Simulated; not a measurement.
TaC (rock salt)

```xyz
2
Lattice="0.0000 2.2379 2.2379 2.2379 0.0000 2.2379 2.2379 2.2379 0.0000" Properties=species:S:1:pos:R:3 pbc="T T T"
C      0.0000     0.0000     0.0000
Ta     2.2379     2.2379     2.2379
```

Calculation: PBE (plane waves to 420 eV, PAW, scalar-relativistic). Harmonic phonons by density-functional perturbation theory on a 18×18×18 k mesh, in cm⁻¹ and rounded to 5; i marks imaginary ones, q is in fractions of the reciprocal vectors of the cell shown, and the three acoustic modes at Γ are left out. Spin-orbit coupling is left out, though Ta is heavy. TaC is run without spin polarisation. TaC was relaxed with its symmetry unable to fall. The PAW data are the program's earlier set.

Q: Does any mode at Γ, L = (0.5, 0.0, 0.0), X = (0.5, 0.5, 0.0) come out imaginary?

A: No imaginary mode at these points (lowest 80 cm⁻¹ at L = (0.5, 0.0, 0.0)); other wave vectors were not tested.

Q: Predict the phonon wavenumbers at Γ, L = (0.5, 0.0, 0.0), X = (0.5, 0.5, 0.0).

A: 
```
q                              wavenumbers (cm⁻¹)
-------------------  ----------------------------
Γ                                        540 (×3)
L = (0.5, 0.0, 0.0)   80 (×2), 115, 610 (×2), 660
X = (0.5, 0.5, 0.0)  145 (×2), 170, 575 (×2), 605
```
